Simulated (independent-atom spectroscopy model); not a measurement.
Calculated: refractive index n = 1 − δ + i β from Henke atomic scattering factors, independent atoms; the tables cover 30 eV to 30 keV.

The intended calculation: Ba₃ZnN₂O, density 5.411 g/cm³, photon energy 6403.8 eV.

Q: This was typed. What does the program do?

```yaml
formula: BaZn2NO3
density: 5.411   # g/cm3
photon_energy: 6403.8   # eV
```

A: It runs and returns δ = 2.336e-05, β = 2.507e-06. The atom counts were typed in reverse order, BaZn₂NO₃ for Ba₃ZnN₂O. The sound input gives δ = 2.155e-05 and β = 4.156e-06.
